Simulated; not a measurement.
Method: PBEsol, scalar-relativistic; collinear spin; PAW, 420 eV, 10×10×6 k-mesh, Gaussian smearing of 0.05 eV. The datasets are the program's generated set soft_2.

A crystal of composition X2S, relaxed at this level of theory, gives this pattern between 10° and 80°.

Cu Kα1 powder pattern (kinematic, no thermal factors).
```json
{"2θ (°)": "13.44", "relative intensity": "1"}
{"2θ (°)": "27.06", "relative intensity": "27"}
{"2θ (°)": "29.77", "relative intensity": "15"}
{"2θ (°)": "32.79", "relative intensity": "100"}
{"2θ (°)": "40.66", "relative intensity": "29"}
{"2θ (°)": "41.09", "relative intensity": "4"}
{"2θ (°)": "51.56", "relative intensity": "23"}
{"2θ (°)": "52.84", "relative intensity": "20"}
{"2θ (°)": "55.80", "relative intensity": "3"}
{"2θ (°)": "60.36", "relative intensity": "19"}
{"2θ (°)": "61.83", "relative intensity": "2"}
{"2θ (°)": "63.59", "relative intensity": "16"}
{"2θ (°)": "64.53", "relative intensity": "8"}
{"2θ (°)": "68.74", "relative intensity": "6"}
{"2θ (°)": "69.04", "relative intensity": "5"}
{"2θ (°)": "71.59", "relative intensity": "1"}
{"2θ (°)": "76.95", "relative intensity": "7"}
{"2θ (°)": "79.41", "relative intensity": "6"}
```

Q: Which lattice and cell does the pattern come from?

A: Trigonal, space group P-3m1 (No. 164), a = 3.463 Å, b = 3.463 Å, c = 6.585 Å, α = 90.00°, β = 90.00°, γ = 120.00°. The line positions fix the lattice at most, not the space group, and lines under 1 % of the strongest aren't listed; this is the group of the computed cell.

The calculation on X2S, where X is one element, gave:

```
Band gap                                              : zero (metallic)
Density of states at the Fermi level                  : 2.3 states/(eV·atom)
Magnetic state                                        : non-magnetic (the starting moments died out)
Site spin moments                                     : none
f electrons (orthogonalised atomic orbitals)          : X 1.75
Formation energy from the elements (0 K, uncorrected) : -0.68 eV/atom
```

Sites: X on 2d, S on 1a.

Q: Which element is X?
A. Pa
B. At
C. Bi
D. Ac

A: A. X is Pa, so the compound is Pa2S.

The cell came from substitution into a structure type; whether the compound takes it is for experiment to say.

Scalar-relativistic only: spin–orbit splittings of the heavy atoms' levels are missing. The run wasn't fully tested for a lower electronic state. The starting moments died out; a magnetic state reached from other starts isn't excluded.

A run of the calculation behind this (3 atoms in its input, 3 SCF iterations) needed 25 s (wall time) on 4 threads (processor not recorded). The program was a development build.
